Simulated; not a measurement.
Input file for the unnamed code:

Unnamed-code input:
```yaml
crystal:
  lattice:
    - [1.8946348371, 1.0938679332, 3.3650544522]
    - [-1.8946348371, 1.0938679332, 3.3650544522]
    - [0.0, -2.1877358664, 3.3650544522]
  atoms:
    - { symbol: As, position: [0.2299160328, 0.2299160328, 0.2299160328] }
    - { symbol: As, position: [0.7700839672, 0.7700839672, 0.7700839672] }
kpoints:
  mp_grid: { grid: [13, 13, 13] }
basis: { xc_grid: 2 }
hamiltonian:
  xc: pbe
  dispersion: d3bj
  pseudopotentials: { kind: paw }
scf:
  occupations: { method: gaussian, width: 0.05 }
relax:
  f_tol: 0.01
  max_steps: 60
  cell: { stress_tol: 0.008 }
output: { eigenvalues: true }
```

Output (shortened):

```
Relaxation: its limit of steps is 60 (relax.max_steps)
Pseudopotentials: kind: paw
Pseudopotential: As, paw, valence charge 15
Functional definition: PBE
Crystal: 2 atoms, lattice volume = 41.844 Å³
Basis set: ecut = 420 eV, 821 PW (Γ), exchange–correlation on 54×54×54 points (8 copies of the dense FFT grid, shifted against one another)
Bands: 19, of which v1, the nominal top of the filled ones, is band 15 counted from 1 (14 counted from 0)
Symmetry: 12 space group operations
Space group: R-3m (ITA 166), of the structure as read, at distance tolerance 3.5e-5 Å
k-points: 231 of 2197
Initial wavefunctions: pseudopotential atomic-orbital guess
Eigensolver: davidson
Functional: x = pbe(κ = 0.804, μ = 0.2195149727645171), c = pbe(β = 0.06672455060314922)
all-band conjugate gradients solve this SCF's bands
SCF 1 converged in 7 iterations: F = -9713.107304 eV  dr2 = 1.08e-8
relax step   1: F+E_penalty+E_count = -9713.10730432 eV  Δ(F+E_penalty+E_count) = +0.000e0 eV  max|allowed force component| = 6.213e-2 eV/Å  Δτ_max = 0.0000 Å  P = +0.002 GPa  Ω = 41.844 Å³  (7 SCF iters, dr2 threshold 1.00e-7 eV, accepted)
density extrapolation: transplant  |δρ|_rms = 2.243e-2 e/Å³  SAD shift = 5.618e-2 e/Å³
Crystal: 2 atoms, lattice volume = 41.610 Å³
Initial density: handed on by an earlier stage of this run
Initial wavefunctions: those handed on with the density
SCF 2 converged in 5 iterations: F = -9713.107181 eV  dr2 = 6.58e-8
relax step   2: F+E_penalty+E_count = -9713.10718079 eV  Δ(F+E_penalty+E_count) = +1.235e-4 eV  max|allowed force component| = 6.310e-2 eV/Å  Δτ_max = 0.0089 Å  P = +0.151 GPa  Ω = 41.610 Å³  energy of the carried Pulay correction = +3.458e-5 eV  (5 SCF …
density extrapolation: transplant  |δρ|_rms = 2.236e-2 e/Å³  SAD shift = 3.131e-2 e/Å³
Crystal: 2 atoms, lattice volume = 41.776 Å³
SCF 3 converged in 9 iterations: F = -9713.107671 eV  dr2 = 3.80e-13
relax step   3: F+E_penalty+E_count = -9713.10767118 eV  Δ(F+E_penalty+E_count) = -3.669e-4 eV  max|allowed force component| = 3.176e-4 eV/Å  Δτ_max = 0.0040 Å  P = +0.003 GPa  Ω = 41.776 Å³  energy of the carried Pulay correction = +1.003e-5 eV  (9 SCF iters, accepted)
density extrapolation: transplant  |δρ|_rms = 2.238e-2 e/Å³  SAD shift = 2.258e-4 e/Å³
Crystal: 2 atoms, lattice volume = 41.779 Å³
SCF 4 converged in 3 iterations: F = -9713.107671 eV  dr2 = 1.30e-10
relax step   4: F+E_penalty+E_count = -9713.10767089 eV  Δ(F+E_penalty+E_count) = +2.896e-7 eV  max|allowed force component| = 2.284e-4 eV/Å  Δτ_max = 0.0000 Å  P = -0.001 GPa  Ω = 41.779 Å³  energy of the carried Pulay correction = +9.582e-6 eV  (3 SCF …
Crystal: 2 atoms, lattice volume = 41.779 Å³
Initial wavefunctions: pseudopotential atomic-orbital guess (no wavefunctions were taken with the density)
SCF 5 converged in 5 iterations: F = -9713.107661 eV  dr2 = 1.54e-13
relax step   5: F+E_penalty+E_count = -9713.10766122 eV  Δ(F+E_penalty+E_count) = +9.677e-6 eV  max|allowed force component| = 2.326e-4 eV/Å  Δτ_max = 0.0000 Å  P = -0.001 GPa  Ω = 41.779 Å³  stress off target by 1.74e-3 GPa  SCF on the basis re-selected at …
SCF converged after 5 iterations
Stability not checked: this state was not tested for a lower state beside it, because too few of the mixer's solves of this state at the end of the SCF gave a …
Free energy (F): -9713.107661 eV
Harris-Foulkes:  -9713.107661 eV  (|F-HF|=0.00e0)
Internal energy: -9713.107487 eV  (E = F + TS)
E sigma→0 (E₀):  -9713.107574 eV
Entropy (-TS):   -0.000174 eV (-0.087 meV/atom)
Fermi energy:    11.286115 eV
--- Per-component energies (eV) ---
  E_band       = -453.803933
  E_kinetic    = 205.486789
  E_local      = -3253.587039  (includes V_loc(G=0)·N_el)
  E_nonlocal   = -1341.370381
  E_hartree    = 1814.322386
  E_xc         = -158.818920
  E_vxc        = -158.926106  (∫ρ·V_xc dr)
  E_paw        = -3669.196702  (= ΣΔE_a)
  E_vpaw       = 465.948025  (= ΣTr[D̂ρ^β])
  E_aug_tail   = 0.000016  (compensation charges beyond the density's cutoff)
  E_ewald      = -3309.077091
  E_disp       = -0.866545  (pairwise vdW)
  E_smearing   = -0.000174  (= −TS)
  E_closure    =  0.000000  (closes the sum)
  Σ components = -9713.107661   (vs F -9713.107661, Δ=0.00e0)
--- Forces (eV/Å), atoms counted from 1 ---
  atom   1  As     0.00000000     0.00000000    -0.00023263
  atom   2  As     0.00000000     0.00000000     0.00023263
  max |Σ_I F_I| component: 2.31e-18 eV/Å
--- Stress (GPa, compression-positive) ---
       -0.001740       0.000000       0.000000
        0.000000      -0.001740       0.000000
        0.000000       0.000000       0.001491
  P = ⅓ Tr σ = -0.0007 GPa (-0.007 kbar)
  The stress holds the Pulay correction. Without it, at fixed plane waves, as pw.x and ABINIT print it: P = -0.0243 GPa
  The stress includes an estimate of the error left by incomplete SCF convergence (largest component  0.0000 GPa; it does not cover the PAW one-centre terms).
--- Band table (eV; the first three rows and the last of 231) ---
  k-point 0: bands = ["-25.1156", "-25.1156", "-25.0716", "-25.0716", "-25.0439", "-25.0059", "-25.0059", "-24.9941", "-24.9604", "-24.9604", "-3.9292", "5.6086", "8.8085", "9.1282", "9.1282", "13.3292", "14.3331", "14.3331", "17.7383"]
  k-point 1: bands = ["-25.1146", "-25.1138", "-25.0709", "-25.0703", "-25.0433", "-25.0067", "-25.0062", "-24.9951", "-24.9619", "-24.9615", "-3.8490", "5.2693", "8.8368", "9.0884", "9.1951", "13.3964", "14.1442", "14.1996", "17.3006"]
  k-point 2: bands = ["-25.1119", "-25.1087", "-25.0690", "-25.0668", "-25.0416", "-25.0091", "-25.0071", "-24.9983", "-24.9664", "-24.9648", "-3.6093", "4.4282", "8.7854", "8.9868", "9.4517", "13.2927", "13.7280", "13.8031", "16.8866"]
  k-point 230: bands = ["-25.0966", "-25.0959", "-25.0637", "-25.0631", "-25.0359", "-25.0106", "-25.0100", "-25.0015", "-24.9825", "-24.9820", "-2.1896", "0.8720", "8.4259", "9.2437", "10.8328", "11.7252", "11.9058", "13.5933", "19.3807"]
  band table: 19 of 19 bands, residual norms ≤ 1.0e-3 eV
--- Relaxed structure (4 steps of the walk, 3 accepted, 1 SCFs on fresh bases) ---
  F+E_penalty+E_count = -9713.10766122 eV   max|allowed force component| = 2.326e-4 eV/Å   (the final SCF, on the basis selected at the relaxed cell)
to start a new deck from the relaxed geometry:
  cell:  # Å, volume = 41.7790 Å³
    - [1.891621658893233, 1.0921282739669345, 3.3705358196397626]
    - [-1.891621658893233, 1.0921282739669345, 3.3705358196397626]
    - [0.0, -2.184256547933869, 3.3705358196397626]
  atoms:
    - { symbol: As, position: [0.23030626506998872, 0.23030626506998872, 0.23030626506998872] }
    - { symbol: As, position: [0.7696937349300114, 0.7696937349300114, 0.7696937349300114] }
```

Cost: very roughly 60 core-seconds on shared cores.

Symmetry was held in the PBE+D3(BJ) relaxation. Spin–orbit coupling is left out wherever it is not named.

Potentials: the later of the program's two PAW sets.

The unnamed code is a plane-wave DFT program.
